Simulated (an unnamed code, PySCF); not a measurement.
## Data sheet of FMg (SMILES [F][Mg], multiplicity 2)

| quantity | value | level | conditions |
|---|---|---|---|
| dipole moment | 3.48 D | M06-2X/def2-TZVPD, PySCF | [1] |
| dipole moment | 3.18 D | PBE/def2-TZVPD, PySCF | [1] |
| dipole moment | 3.26 D | PBE0/def2-TZVPD, PySCF | [1] |
| mean static polarisability | 45.1 bohr³ | M06-2X/def2-TZVPD, PySCF | [1] |
| mean static polarisability | 52.8 bohr³ | PBE/def2-TZVPD, PySCF | [1] |
| mean static polarisability | 51.9 bohr³ | PBE0/def2-TZVPD, PySCF | [1] |
| atomisation energy De | 107.3 kcal/mol | CCSD(T)/CBS(def2-TZVPPD,def2-QZVPPD), the unnamed code | [2] |

[1] gas phase, geometry PBE0-D3(BJ)/def2-TZVPD. [2] geometry B3LYP-D3(BJ)/def2-TZVP (unnamed code). Frozen core, no spin-orbit coupling.

Each value carries the errors of the level beside it; levels differ from row to row.
